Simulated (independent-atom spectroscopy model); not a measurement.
# Photoelectron survey of Ba₆Mg₂₃

Material: Ba₆Mg₂₃, density 2.62 g/cm³ (from a DFT-relaxed cell). Peak areas are calculated for a homogeneous solid (computed cross sections, dipole angular factors, TPP-2M paths, tabulated binding energies of the elements, no chemical shifts). The TPP-2M gap parameter is set to 0, which shortens the paths if the solid is an insulator. At this photon energy non-dipole terms are ignored and TPP-2M is extrapolated. Listed are full shells bound by more than 14 eV, with kinetic energy above 150 eV and area above 1 % of the strongest (a doublet is listed only if both partners pass the cuts on binding and kinetic energy, and then whole if its stronger partner passes 1 %); Auger lines and the 2s levels of N, O and F are left out, and shallow levels are bands in real solids.

Conditions: photon energy 2984.3 eV, 60° between source and analyser.

Peaks as binding energy (eV) (assignment, relative intensity): 14.8 (Ba 5p3/2, 2.2), 17.0 (Ba 5p1/2, 1.2), 30.3 (Ba 5s, 1.3), 49.3 (Mg 2p, 2.3), 88.6 (Mg 2s, 8.4), 89.9 (Ba 4d5/2, 10.9), 92.6 (Ba 4d3/2, 7.7), 178.6 (Ba 4p3/2, 14.5), 192.0 (Ba 4p1/2, 7.6), 253.5 (Ba 4s, 6.9), 780.5 (Ba 3d5/2, 55.2), 795.7 (Ba 3d3/2, 38.9), 1063.0 (Ba 3p3/2, 51.8), 1137.0 (Ba 3p1/2, 25.9), 1293.0 (Ba 3s, 18.9), 1303.0 (Mg 1s, 100.0).

Problem. How do the shares of the listed intensity compare with the atomic fractions?

Solution. Ba: 68.7 % of the intensity, 20.7 % of the atoms; Mg: 31.3 % of the intensity, 79.3 % of the atoms. Subshell cross sections and mean free paths differ from peak to peak.
